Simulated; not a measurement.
**Th₂PtC₂ (space group I4/mmm, from a cell of U2PtC2)**

Level of theory: DFT, PBE, scalar-relativistic, no spin polarisation; plane waves to 420 eV with PAW datasets, Γ-centred 10×10×10 mesh, 0.05 eV Gaussian smearing; PAW files: the program's generated set soft_2.

```cif
data_structure
_symmetry_space_group_name_H-M 'P 1'
_symmetry_Int_Tables_number 1
_cell_length_a 6.9855
_cell_length_b 6.9855
_cell_length_c 6.9855
_cell_angle_alpha 148.692
_cell_angle_beta 148.692
_cell_angle_gamma 44.865
_cell_volume 91.76
loop_
_atom_site_label
_atom_site_type_symbol
_atom_site_fract_x
_atom_site_fract_y
_atom_site_fract_z
_atom_site_occupancy
C1 C 0.83638 0.83638 0.00000 1
C2 C 0.16362 0.16362 0.00000 1
Pt1 Pt 0.00000 0.00000 0.00000 1
Th1 Th 0.64986 0.64986 0.00000 1
Th2 Th 0.35014 0.35014 0.00000 1
```

The cell came from substitution into a structure type; whether the compound takes it is for experiment to say.

The cell above was scaled in volume, and shape and atoms were relaxed at each volume within its symmetry. Energies are counted from the cell above.

```json
{"V (Å³/atom)": "17.342", "ΔE (meV/atom)": "25.19", "P from the stress (GPa)": "8.35"}
{"V (Å³/atom)": "17.618", "ΔE (meV/atom)": "13.10", "P from the stress (GPa)": "5.84"}
{"V (Å³/atom)": "17.985", "ΔE (meV/atom)": "3.22", "P from the stress (GPa)": "2.86"}
{"V (Å³/atom)": "18.352", "ΔE (meV/atom)": "0.00", "P from the stress (GPa)": "-0.01"}
{"V (Å³/atom)": "18.719", "ΔE (meV/atom)": "2.98", "P from the stress (GPa)": "-2.57"}
{"V (Å³/atom)": "19.086", "ΔE (meV/atom)": "11.63", "P from the stress (GPa)": "-4.95"}
{"V (Å³/atom)": "19.636", "ΔE (meV/atom)": "34.16", "P from the stress (GPa)": "-8.14"}
{"V (Å³/atom)": "20.187", "ΔE (meV/atom)": "66.86", "P from the stress (GPa)": "-10.85"}
```

**Question.** Do the energies and the pressures agree? Compare −ΔE/ΔV between neighbouring points (1 meV/Å³ = 0.1602 GPa) with the mean of their pressures.

**Answer.** 
```tsv
interval (Å³/atom)	−ΔE/ΔV (GPa)	mean P (GPa)
17.34 to 17.62	7.0	7.1
17.62 to 17.98	4.3	4.4
17.98 to 18.35	1.4	1.4
18.35 to 18.72	-1.3	-1.3
18.72 to 19.09	-3.8	-3.8
19.09 to 19.64	-6.6	-6.5
19.64 to 20.19	-9.5	-9.5
```
They differ by 0.06 GPa at most.

**Question.** What do the two routes give for V0, B0 and B0′?

**Answer.** A third-order Birch–Murnaghan fit of the energies: V0 = 18.35 Å³/atom, B0 = 134 GPa, B0′ = 3.3. A polynomial of P in ln V, with B = −dP/d ln V at P = 0: V0 = 18.35 Å³/atom, B0 = 135 GPa, B0′ = 3.2.

B0·V0 = 134.0 GPa × 18.35 Å³ = 15.35 eV/atom sets the scale: near the minimum ΔE ≈ ½ B0 V0 x², with x = V/V0 − 1, and a pressure of 1.3 GPa squeezes the volume by about 1 %. At the ends of the curve: x = −5.5 % predicts 23.2 meV/atom and the run gives 25.2; x = +10.0 % predicts 76.7 meV/atom and the run gives 66.9. The lopsidedness is anharmonic: atoms resist being pushed together more than being pulled apart.

These numbers lack spin–orbit coupling. The run is a metal.

Wall times with 5 atoms in the input, where recorded: PBE single point, 56 s; PBE fixed-volume relaxation (7 runs), 47 to 78 s each. They ran on 4 threads of Arm Neoverse N1. Launch command: `dft run input.yaml --threads 4 --pin off --max-ram 6144MiB --backend cpu --events-out ev --progress --plain --runs-dir out`. Each time covers all that its run computed. The hosts were shared with other jobs. The program was a development build.
